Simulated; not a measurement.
SrSnO3:
```xyz
5
Lattice="4.1068 0.0000 0.0000 0.0000 4.1068 0.0000 0.0000 0.0000 4.1068" Properties=species:S:1:pos:R:3 pbc="T T T"
Sr     2.0534     2.0534     2.0534
Sn     0.0000     0.0000     0.0000
O      2.0534     0.0000     0.0000
O      0.0000     2.0534     0.0000
O      0.0000     0.0000     2.0534
```

Relaxed with PBE. Special points in fractions of this cell's reciprocal vectors: Γ (0.000, 0.000, 0.000); X (0.000, 0.500, 0.000); M (0.500, 0.500, 0.000); R (0.500, 0.500, 0.500).

**Question.** List the band energies nearest the valence-band maximum at these points for plane-wave PAW PBE.

**Answer.** In eV from the valence-band maximum; about four levels below and three above (degenerate sets whole), none deeper than 8.9 eV; points with the same levels are listed once.

```json
[
 {"k": "Γ", "below": "-1.02 -1.02 -1.02 -0.81 -0.81 -0.81", "above": "1.02 5.22 5.22"},
 {"k": "X", "below": "-1.23 -1.23 -1.14 -1.14", "above": "5.02 6.66 6.80"},
 {"k": "M", "below": "-1.61 -1.61 -0.73 -0.07", "above": "6.77 7.56 7.98"},
 {"k": "R", "below": "-0.72 -0.72 0.00 0.00 0.00", "above": "5.42 5.42 5.42"}
]
```

Space group Pm-3m (cubic perovskite). The first step of the workflow began from a Materials Project structure, measured or hypothetical; the Crystallography Open Database files this formula in space group No. 221, but the cells were not matched. Its standing as an ambient phase is unchecked. The cell was relaxed with PBE under the symmetry of its start. At this level the phase is dynamically unstable (imaginary phonons). Scalar-relativistic: spin–orbit coupling is off unless named, which matters more the heavier the elements.

Potentials: the later of the program's two PAW sets.
